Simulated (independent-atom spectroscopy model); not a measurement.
Simulated survey. Each area is atoms × Dirac-Hartree-Slater cross section × dipole angular factor (unpolarised light) × TPP-2M mean free path, with flat transmission and tabulated elemental binding energies, so there are no chemical shifts. The TPP-2M gap parameter is set to 0, which shortens the paths if the solid is an insulator. Listed are full shells bound by more than 14 eV, with kinetic energy above 150 eV and area above 1 % of the strongest (a doublet is listed only if both partners pass the cuts on binding and kinetic energy, and then whole if its stronger partner passes 1 %); Auger lines and the 2s levels of N, O and F are left out, and shallow levels are bands in real solids. Conditions: photon energy 1253.6 eV, 45° between source and analyser; density 3.897 g/cm³.

Question: Every element of the compound shows at least one peak. Which elements are present, and in what ratio?

```tsv
binding energy (eV)	relative intensity
88.6	27.2
91.4	14.1
139.8	12.6
162.5	12.1
163.6	6.2
230.9	11.4
532.0	88.3
1021.8	100.0
1044.9	48.8
```

In this model the signal per atom, relative to the largest, is 1.00 for the peak at 1021.8, 0.182 for the peak at 162.5, 0.294 for the peak at 532.0.

Answer: Zn₃S₂O₉. Assignments: 88.6 Zn 3p3/2, 91.4 Zn 3p1/2, 139.8 Zn 3s, 162.5 S 2p3/2, 163.6 S 2p1/2, 230.9 S 2s, 532.0 O 1s, 1021.8 Zn 2p3/2, 1044.9 Zn 2p1/2. Intensity over signal per atom gives Zn 100.0/1.00 ≈ 100, S 12.1/0.182 ≈ 67, O 88.3/0.294 ≈ 300, in the ratio 3 : 2 : 9.
